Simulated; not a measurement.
A: Re₂C (space group P6_3/mmc), a = b = 2.8338 Å, c = 9.8281 Å, α = β = 90.00°, γ = 120.00°
B: Sn (space group I4/mmm), a = b = 7.9989 Å, c = 4.6276 Å, α = β = γ = 90.00°
C: RhPb (space group P6/mmm), a = b = 5.663 Å, c = 4.442 Å, α = β = 90.00°, γ = 120.00°

Scan: energy over volume and axial ratio (atoms clamped). All come from one method, each on a k mesh of its own. All were relaxed with their symmetry unable to fall. Re2C is run without spin polarisation. RhPb is run without spin polarisation. Spin-orbit coupling is left out. This cell of Sn is hypothetical, made by putting Sn on the sites of a known structure type; the measured ambient cells at hand have space group No. 141 or 227. This structure of Re2C comes from the Materials Project and wasn't matched to a measured cell, so whether it has been observed is unchecked.

Order them by modulus against c/a change at fixed volume, (3/4V)·∂²E/∂(ln c/a)² (fitted) (highest first) at the level PBEsol (plane waves to 420 eV, PAW, scalar-relativistic).

A (357 GPa), C (81 GPa), B (39 GPa)

(A scan under strain: stresses follow from slopes of the energy per volume, elastic moduli from its curvatures.)
